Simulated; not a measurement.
YB₂C₂:
```yaml
crystal:
  lattice:
    - [5.32999, 0.00000, 0.00000]
    - [0.00000, 5.32999, 0.00000]
    - [0.00000, 0.00000, 3.50293]
  atoms:
    - { symbol: Y, position: [0.50000, 0.50000, 0.00000] }
    - { symbol: Y, position: [0.00000, 0.00000, 0.00000] }
    - { symbol: B, position: [0.86385, 0.36385, 0.50000] }
    - { symbol: B, position: [0.13615, 0.63615, 0.50000] }
    - { symbol: B, position: [0.63615, 0.86385, 0.50000] }
    - { symbol: B, position: [0.36385, 0.13615, 0.50000] }
    - { symbol: C, position: [0.66223, 0.16223, 0.50000] }
    - { symbol: C, position: [0.33777, 0.83777, 0.50000] }
    - { symbol: C, position: [0.83777, 0.66223, 0.50000] }
    - { symbol: C, position: [0.16223, 0.33777, 0.50000] }
```

Relaxed with PBEsol. Special points in fractions of this cell's reciprocal vectors: Γ (0.000, 0.000, 0.000); X (0.000, 0.500, 0.000); M (0.500, 0.500, 0.000); Z (0.000, 0.000, 0.500); R (0.000, 0.500, 0.500); A (0.500, 0.500, 0.500).

List the band energies nearest the Fermi level at these points for the unnamed program at the PBEsol level (PAW).

In eV from the Fermi level; about four levels below and three above (degenerate sets whole), none deeper than 8.9 eV; points with the same levels are listed once.

```json
[
 {"k": "Γ", "below": "-2.06 -2.06 -1.88 -1.03", "above": "0.93 1.62 1.62"},
 {"k": "X", "below": "-3.49 -3.49 -2.09 -2.09", "above": "0.26 0.26 2.05 2.05"},
 {"k": "M", "below": "-1.67 -1.67 -0.17 -0.17", "above": "3.15 3.15 3.76 3.76"},
 {"k": "Z", "below": "-2.78 -2.18 -2.18 -2.13", "above": "2.35 2.35 3.28 3.28"},
 {"k": "R", "below": "-3.18 -3.18 -1.44 -1.44", "above": "3.90 3.90 3.98 3.98"},
 {"k": "A", "below": "-3.41 -3.41 -0.11 -0.11", "above": "3.39 3.39 4.30 4.30"}
]
```

Space group P4/mbm. The workflow started from a Materials Project entry (that database holds measured and hypothetical structures alike); the Crystallography Open Database copy checked does not list it. With B and C taken as one species the cell has the higher symmetry P4/mmm, so it may be an ordered model of a mixed-site phase. Its standing as an ambient phase is unchecked. The cell was relaxed with PBEsol under the symmetry of its start; whether a distortion lowers the energy is not shown. No spin polarisation was allowed. Spin–orbit coupling is left out wherever it is not named.

Potentials: the later of the program's two PAW sets.
